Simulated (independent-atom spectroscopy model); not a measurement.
X-ray reflectivity of Co / InP

Model calculation of the specular X-ray reflectivity by Parratt recursion with Névot-Croce roughness and Henke factors; no beam divergence or background; θ is the grazing angle of incidence, not 2θ. Photon energy 6930.3 eV; layers from the top.

```
layer  density (g/cm³)  thickness (nm)  roughness of its top (nm)
   Co              7.6            41.8                       0.48
  InP             4.81       substrate                       0.85
```

| θ (°) | log₁₀ R |
| --- | --- |
| 0.08 | 0.00 |
| 0.11 | -0.01 |
| 0.14 | -0.01 |
| 0.17 | -0.01 |
| 0.2 | -0.01 |
| 0.23 | -0.01 |
| 0.26 | -0.02 |
| 0.29 | -0.02 |
| 0.32 | -0.02 |
| 0.35 | -0.03 |
| 0.38 | -0.04 |
| 0.41 | -0.07 |
| 0.44 | -0.52 |
| 0.47 | -0.61 |
| 0.5 | -1.18 |
| 0.53 | -0.99 |
| 0.56 | -1.67 |
| 0.59 | -1.36 |
| 0.62 | -1.50 |
| 0.65 | -2.06 |
| 0.68 | -1.72 |
| 0.71 | -1.80 |
| 0.74 | -2.32 |
| 0.77 | -2.12 |
| 0.8 | -2.03 |
| 0.83 | -2.40 |
| 0.86 | -2.58 |
| 0.89 | -2.30 |
| 0.92 | -2.42 |
| 0.95 | -2.84 |
| 0.98 | -2.71 |
| 1.01 | -2.57 |
| 1.04 | -2.80 |
| 1.07 | -3.10 |
| 1.1 | -2.88 |
| 1.13 | -2.84 |
| 1.16 | -3.12 |
| 1.19 | -3.29 |
| 1.22 | -3.08 |
| 1.25 | -3.10 |

The reflectivity stays below one half from 0.44° on. Away from its ends the grid shows 8 minima deeper than 0.02 in log₁₀ R, and log₁₀ R is -3.1 at 1.25°.
